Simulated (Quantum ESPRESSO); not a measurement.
## How field gradients follow strain in LiP(HO)2 (C2/m)

```
CELL_PARAMETERS angstrom
      4.74692    -2.75587     0.00000
      4.74692     2.75587     0.00000
     -2.11828     0.00000     6.23973
ATOMIC_POSITIONS crystal
  Li 0.25032 0.74968 0.00000
  Li 0.74968 0.25032 0.00000
  H  0.64161 0.04648 0.41124
  H  0.35839 0.95352 0.58876
  H  0.95352 0.35839 0.58876
  H  0.04648 0.64161 0.41124
  P  0.80971 0.80971 0.27000
  P  0.19029 0.19029 0.73000
  O  0.91727 0.91727 0.14099
  O  0.08273 0.08273 0.85901
  O  0.64286 0.64286 0.15160
  O  0.35714 0.35714 0.84840
```
The cell was made here from a computed Materials Project entry: atoms relaxed in the unchanged cell (PBE without dispersion, pw.x of a modified build of Quantum ESPRESSO, symmetry kept). The parent is LiP(HO)2 in C2/m; whether this form has been observed was not checked. Stability against distortions was not tested.

The last row's change in full: strained by +2 % along the unique axis and by -1 % across it, atoms relaxed (PBE, pw.x of Quantum ESPRESSO); the other rows go along the same path.

Method: field gradients by a PBE PAW density (pw.x of Quantum ESPRESSO, JTH datasets) with the all-electron reconstruction of Petrilli and co-workers, 30 Ha, k-mesh 5×5×4 through Γ. Values are those of the named site's first atom. Cores are frozen. Against all-electron runs on small test molecules, this scheme's |Vzz| missed by +6 % on Li, −3 to +1 % on H, −2 to +6 % on O. P had no test against all-electron runs. Static lattice: thermal averaging is not included.

```
axial strain (%)  Vzz P (a.u.)  Vzz O1 (a.u.)  Vzz O2 (a.u.)
----------------  ------------  -------------  -------------
-2                       0.082          0.844          0.846
0                        0.079          0.833          0.835
+2                       0.076          0.824          0.824
```
